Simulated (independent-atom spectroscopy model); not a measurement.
Calculated thin-foil intensities (RBEB ionisation, xraylib yields and rates) for an ideal detector. Only a fixed set of main lines is modelled (Kα, Kβ; from Sc Lℓ, Lη, Lα, Lβ1-4,6,15, Lγ1-3; from Gd Mα and Mβ, which are rough), and Siegbahn partners within 80 eV are merged at their weighted mean. Lines under 0.5 % are left out. Conditions: 80 keV beam, spectrum up to 10 keV.

Question: Which composition gives this spectrum?

| energy (keV) | relative intensity |
| --- | --- |
| 0.525 | 51.9 |
| 1.293 | 4.3 |
| 1.339 | 1.6 |
| 1.481 | 100.0 |
| 1.523 | 0.50 |
| 1.526 | 42.9 |
| 1.598 | 5.8 |
| 5.177 | 3.3 |
| 5.817 | 0.95 |
| 5.843 | 79.9 |
| 6.438 | 5.2 |
| 6.457 | 35.0 |
| 6.571 | 7.5 |
| 6.617 | 0.76 |
| 6.844 | 13.4 |
| 7.484 | 6.0 |
| 7.784 | 3.1 |

In this model the signal per atom, relative to the largest, is 0.519 for the peak at 0.525, 1.00 for the peak at 1.481, 0.799 for the peak at 5.843.

A. Eu₂Br₂O
B. EuBrO
C. Eu₂BrO₂
D. Eu₄Br₆O

Answer: B. Assignments: 0.525 O Kα1,2, 1.293 Br Lℓ, 1.339 Br Lη, 1.481 Br Lα1,2, 1.523 Br Lβ6, 1.526 Br Lβ1, 1.598 Br Lβ3,4, 5.177 Eu Lℓ, 5.817 Eu Lη, 5.843 Eu Lα1,2, 6.438 Eu Lβ4, 6.457 Eu Lβ1, 6.571 Eu Lβ3, 6.617 Eu Lβ6, 6.844 Eu Lβ2,15, 7.484 Eu Lγ1, 7.784 Eu Lγ2,3. Intensity over signal per atom gives O 51.9/0.519 ≈ 100, Br 100.0/1.00 ≈ 100, Eu 79.9/0.799 ≈ 100, in the ratio 1 : 1 : 1.
